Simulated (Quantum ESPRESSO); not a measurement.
Field gradients of SrO2 from PBE PAW (JTH datasets; density from pw.x of a modified build of Quantum ESPRESSO, gradients reconstructed from it by a script), 22.5 Ha, k-mesh 9×9×9 through Γ:

```
SrO2
1.0
   -1.77212     1.77212     3.34225
    1.77212    -1.77212     3.34225
    1.77212     1.77212    -3.34225
Sr O
1 2
Direct
  0.00000   0.00000   0.00000
  0.38788   0.38788   0.00000
  0.61212   0.61212   0.00000
```
The cell comes from the Materials Project (a computed structure). It is SrO2 in I4/mmm; whether this form has been observed was not checked. Stability against distortions was not tested. Forces on the atoms reach 0.11 eV/Å at this level.

Vzz is the sum of three terms, each taken along its main axis: the smooth valence density, the ions (nucleus and frozen core) with the augmentation charges of all other spheres, and the all-electron minus smooth density in the atom's own sphere. The split hangs on the datasets.  Cores are frozen. Against all-electron runs on small test molecules, this scheme's |Vzz| missed by −2 to +6 % on O. Sr had no test against all-electron runs.

```csv
site,smooth valence density,ions and other spheres,own sphere,Vzz (a.u.)
Sr (atom 1),0.080,-0.086,[?],[?]
"O (atoms 2, 3)",0.339,0.394,[?],[?]
```

**Question.** Fill in the missing entries.

**Answer.** 
- Sr (atom 1), own sphere: 0.026
- Sr (atom 1), Vzz (a.u.): 0.021
- O (atoms 2, 3), own sphere: 2.342
- O (atoms 2, 3), Vzz (a.u.): 3.076
